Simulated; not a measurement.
Al3Ni2:
```xyz
5
Lattice="4.0430 0.0000 0.0000 -2.0215 3.5013 0.0000 0.0000 0.0000 4.9057" Properties=species:S:1:pos:R:3 pbc="T T T"
Al     0.0000     0.0000     0.0000
Al     0.0000     2.3342     3.1769
Al     2.0215     1.1671     1.7287
Ni     0.0000     2.3342     0.7190
Ni     2.0215     1.1671     4.1867
```

Relaxed with PBE.

Q: Map the electron localisation function on the plane through (0.000, 0.000, 0.000) spanned by u = [0, 0, 1] and v = [1, -1, 0] in lattice vectors, from DFT-PBE with PAW potentials.

A: x is the fraction of u, y of v (the angle between them is 90°; rows are the nearest grid lines); atoms in the plane: Al at (0.00, 0.00), Al at (0.65, 0.33), Al at (0.35, 0.67), Ni at (0.15, 0.33), Ni at (0.85, 0.67).
```
| .  :--:..      ..:--:  . |
|   :=+=-:.      .:-=+=:   |
|..-+**+=-:......:-=+*#*=:.|
|##%%##*+=------==+++**####|
|*######*+====+++++=====++*|
|:-+*##*=:.:=*%%#+-::---:::|
|::=*##=.   :*@@#=::-===--:|
|-:-*#=  .:. -%@#-:-+#@@*=-|
|-:-*#=  :.. -%@#-:-+#@@#=-|
|::=*#*=.   :*@@#=::-=++=-:|
|:-=*###+--=*%@@%+-::---:::|
|====+*#%@@@@@@@@%#*=-:::-=|
|=-:::-=*#%@@@@@@@@%#*+====|
|:::---::-+%@@%*=--+###*=-:|
|:-=++=-::=#@@*:   .=*#*=::|
|-=#@@#+-:-#@%- ..:  =#*-:-|
|-=*@@#+-:-#@%- .:.  =#*-:-|
|:--===-::=#@@*:   .=##*=::|
|:::---::-+#%%*=:.:=*##*+-:|
|*++=====+++++====+*######*|
|####**+++==------=+*##%%##|
|.:=*#*+=-:......:-=+**+-..|
|   :=+=-:.      .:-=+=:   |
| .  :--:..      ..:--:  . |
```
Scale: ten equal steps from 0.018 (start of ' ') to 0.710 (end of '@'), in the order ' .:-=+*#%@'; x runs from 0.000 to 1.00, y from 0.000 (bottom) to 1.00 (top).

The density is the valence pseudo-density with augmentation charge, so density and ELF within about 1 Å of a nucleus are not all-electron values.

Space group P-3m1 (La2O3 or Ni2Al3 type). The first step of the workflow began from a Materials Project structure, measured or hypothetical; the Crystallography Open Database copy checked does not list it. Its standing as an ambient phase is unchecked. The cell keeps a stress of up to 0.2 GPa. The cell was relaxed with PBE under the symmetry of its start; of distortions, only those at the zone centre were tested. No spin polarisation was allowed.

Potentials: the later of the program's two PAW sets.
